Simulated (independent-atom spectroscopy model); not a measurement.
Model calculation of the refractive index n = 1 − δ + i β from Henke atomic scattering factors, independent atoms; the tables cover 30 eV to 30 keV.

The intended calculation: GdCBr, density 5.993 g/cm³, photon energy 8047.8 eV.

Question: The run returned δ = 1.464e-02 and β = 2.248e-03. What was wrong with the input?

Answer: The density was typed in kg/m³, 1000 times too large, and δ and β scale with it. The sound input gives δ = 1.464e-05 and β = 2.248e-06. The typed input was:

```yaml
formula: GdCBr
density: 5993   # g/cm3
photon_energy: 8047.8   # eV
```
